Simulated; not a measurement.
## Ca on a Sc site in GdScSi

Computed with a plane-wave PAW code (scalar-relativistic, PAW set soft_2): PBE, collinear spin, 420 eV cutoff, k-mesh 3×3×3.

The relaxed host crystal (no gap at this level of theory):

```
CELL_PARAMETERS angstrom
-2.11248 2.11248 7.80370
2.11248 -2.11248 7.80370
2.11248 2.11248 -7.80370
ATOMIC_POSITIONS crystal
Gd 0.67773 0.67773 0.00000
Gd 0.32227 0.32227 0.00000
Sc 0.00000 0.50000 0.50000
Sc 0.50000 0.00000 0.50000
Si 0.87517 0.87517 0.00000
Si 0.12483 0.12483 0.00000
```

Supercell of 24 atoms, rows of the matrix [[0,0,1],[-2,0,-2],[0,-2,-2]] times the cell vectors; Ca on a Sc site at (0.000, 0.500, 0.500) in fractions of the cell above. Atoms are relaxed at the host's cell, from a start shaken by 0.05 Å near the defect. The cell loses 1 of its 8 Sc, so this is a heavily doped crystal.

Distances from the Ca atom (Å), by shell of the perfect crystal:

```csv
shell,perfect crystal,"relaxed, charge 0"
4 Si,2.87,2.96
4 Sc,2.99,3.01
4 Gd,3.49,3.50
```

```tsv
charge	moment of the cell (μB)	moment on Ca (μB)	gap of the cell on the mesh (eV)
0	61.90	0.03	0.00
```

Formation energy of the neutral defect: 0.98 eV, taking atoms from and to the elements' standard states (no corrections for gases), so it belongs to those chemical potentials alone.

Caveats: Gd without a U keeps its half-filled shell, but its 4f levels lie too near the Fermi level; open f or d shells may hold a state above the lowest; small supercell, so energies and levels can be off by tenths of an eV; one random start near the defect, so other minima are possible.

Wall time of the runs, where recorded: PBE single point (24 atoms), 48 s; PBE cell relaxation (6 atoms), 65 s; PBE relaxation (24 atoms), 6.4 min. They ran on 8 threads of Arm Neoverse V2. Launch command: `dft run input.yaml --threads 8 --pin off --max-ram 14336MiB --backend cpu --events-out ev --progress --plain --runs-dir out`. The times give a sense of scale, and aren't a controlled comparison. The machines were shared, so the times are rough. The program was a development build.
